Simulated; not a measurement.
## Emptying Na3MoO3F3 of Na

Method: DFT PBE+D3(BJ), scalar-relativistic, plane waves, PAW.

Cutoff 420 eV; k points 6×6×6 on the computed 10-atom cell (Γ-centred); Gaussian smearing, width 0.02 eV; no spin polarisation for the host; each changed cell takes a mesh and smearing chosen by its own gap and starts from the host's moments or customary ones, or runs without spin. Cells and atoms are relaxed to the nearest stationary point that keeps the symmetry of their start (forces under 0.02 to 0.04 eV/Å, stress under 0.1 to 0.2 GPa); energies are at zero smearing, without zero-point or thermal terms.

Relaxed Na3MoO3F3 (gap on the mesh 3.96 eV, moment 0.0 μB a cell):

```yaml
crystal:
  lattice:
    - [2.81386, 1.62458, 4.86990]
    - [-2.81386, 1.62458, 4.86990]
    - [0.00000, -3.24916, 4.86990]
  atoms:
    - { symbol: Na, position: [0.22770, 0.22770, 0.22770] }
    - { symbol: Na, position: [0.72937, 0.72937, 0.72937] }
    - { symbol: Na, position: [0.50938, 0.50938, 0.50938] }
    - { symbol: Mo, position: [0.00046, 0.00046, 0.00046] }
    - { symbol: O, position: [0.90647, 0.25305, 0.69000] }
    - { symbol: O, position: [0.25305, 0.69000, 0.90647] }
    - { symbol: O, position: [0.69000, 0.90647, 0.25305] }
    - { symbol: F, position: [0.12881, 0.82429, 0.35876] }
    - { symbol: F, position: [0.82429, 0.35876, 0.12881] }
    - { symbol: F, position: [0.35876, 0.12881, 0.82429] }
```

Cases, by atom numbers of the cell above: (1) atoms 1, 2, 3 removed.

Give for each case the energy to move one Na into Na metal, the mean voltage and the change of the cell.

```
case formula energy per Na (eV) mean voltage against Na (V)  ΔV (%) principal strains (%) space group gap (eV) moment (μB/cell)
   1   MoO3F3                5.35                         5.35   -11.3      +10.9 -10.6 -10.6           R3      1.63               3.0
```

What happens when all Na is exchanged for Li?

The exchange against the metals takes -0.28 eV per ion, the volume changes by -23.2 % (R3, gap 3.99 eV), and the mean voltage of Li over the emptied host is 5.63 V.

Emptied cells are the nearest stationary points that keep their symmetry and need not be the stable phases of those compositions. Voltages count 1 electron per Na.

Cost: 3 runs of about 4.2 core-minutes in all, on Arm Neoverse V2 (shared hosts).